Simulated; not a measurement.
Sc2NS2:
```xyz
5
Lattice="3.3212 0.0000 0.0000 -1.6606 2.8763 0.0000 0.0000 0.0000 38.0000" Properties=species:S:1:pos:R:3 pbc="T T F"
S      0.0000     1.9175    16.0812
Sc     1.6606     0.9588    17.7296
N      0.0000     0.0000    19.0000
Sc     0.0000     1.9175    20.2704
S      1.6606     0.9588    21.9188
```
The layer is periodic in x and y and isolated along z.

Relaxed with r²SCAN+D4. Special points in fractions of this cell's reciprocal vectors: Γ (0.000, 0.000, 0.000); M (0.500, 0.000, 0.000); K (0.333, 0.333, 0.000).

Task: List the band energies nearest the Fermi level at these points for the unnamed program at the r²SCAN+D4 level (PAW).

Result: In eV from the Fermi level; about four levels below and three above (degenerate sets whole), none deeper than 8.9 eV; points with the same levels are listed once.

```
k                    below                above
-  -----------------------  -------------------
Γ  -2.32 -2.25 -2.25 -0.71  0.28 0.28 1.01 1.01
M  -1.61 -1.06 -0.47 -0.19       1.21 3.59 4.81
K  -2.09 -2.09 -1.40 -1.40       3.66 3.66 3.78
```

Space group P-3m1 (M2XT2 MXene (fcc sites)-type). The layer was typed in or built on a layer type; whether it exists free-standing was not checked. The r²SCAN+D4 relaxation kept the symmetry of its start; its stability against distortions is not shown here. The workflow began spin-polarised and lost its moments.

Potentials: the later of the program's two PAW sets.
